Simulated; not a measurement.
Data:

Ni:
```xyz
4
Lattice="2.4580 0.0000 0.0000 -1.2290 2.1287 0.0000 0.0000 0.0000 8.0862" Properties=species:S:1:pos:R:3 pbc="T T T"
Ni     0.0000     0.0000     0.0000
Ni     0.0000     1.4191     2.0215
Ni     0.0000     0.0000     4.0431
Ni     1.2290     0.7096     6.0646
```
The run is spin-polarised.

This is the r²SCAN-relaxed structure.

Question: All from the unnamed program at the r²SCAN level (PAW), unless another level is named. Give the magnetic order.

Answer: ferromagnetic.

Space group P6_3/mmc (dhcp (α-La type)). The start of the workflow was typed in or built on a structure type; the Crystallography Open Database files this formula in space group No. 194, but the cells were not matched. It is not the phase usual at ambient conditions (space group No. 225). The r²SCAN relaxation kept the symmetry of its start; its stability against distortions is not shown here. Spin order of the final state: ferromagnetic, chosen from 3 collinear starts compared on coarse meshes (ties went to the first, and starts can fall back to one state), not a proven ground state. For itinerant 3d metals, meta-GGAs of the SCAN family and hybrids are commonly reported to give too large moments.

Potentials: the earlier of the program's two PAW sets. The files were generated under PBE; for other functionals the program regenerates the frozen cores, and for LDA and PBEsol the local potential too.
